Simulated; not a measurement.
AgI:
```
AgI
1.0
    0.00000     3.17402     3.17402
    3.17402     0.00000     3.17402
    3.17402     3.17402     0.00000
Ag I
1 1
Direct
  0.00000   0.00000   0.00000
  0.25000   0.25000   0.25000
```

x, y and z are the axes in which the lattice vectors are written.

### Question
Give the high-frequency dielectric tensor and the Born effective charge tensors of the independent atoms from DFPT, plane-wave PAW LDA.

### Answer

ε∞:
```
5.93  0.00  0.00
0.00  5.93  0.00
0.00  0.00  5.93
```
Z* of atom 1 (Ag), rows: field, columns: displacement, in e:
```
1.18  0.00  0.00
0.00  1.18  0.00
0.00  0.00  1.18
```
Z* of atom 2 (I), rows: field, columns: displacement, in e:
```
-1.18   0.00   0.00
 0.00  -1.18   0.00
 0.00   0.00  -1.18
```

Space group F-43m (zinc blende). The LDA relaxation kept the symmetry of its start; phonons on a q-mesh show no instability. The run is not spin-polarised. Scalar-relativistic: spin–orbit coupling is off unless named, which matters more the heavier the elements.

Potentials: the later of the program's two PAW sets.
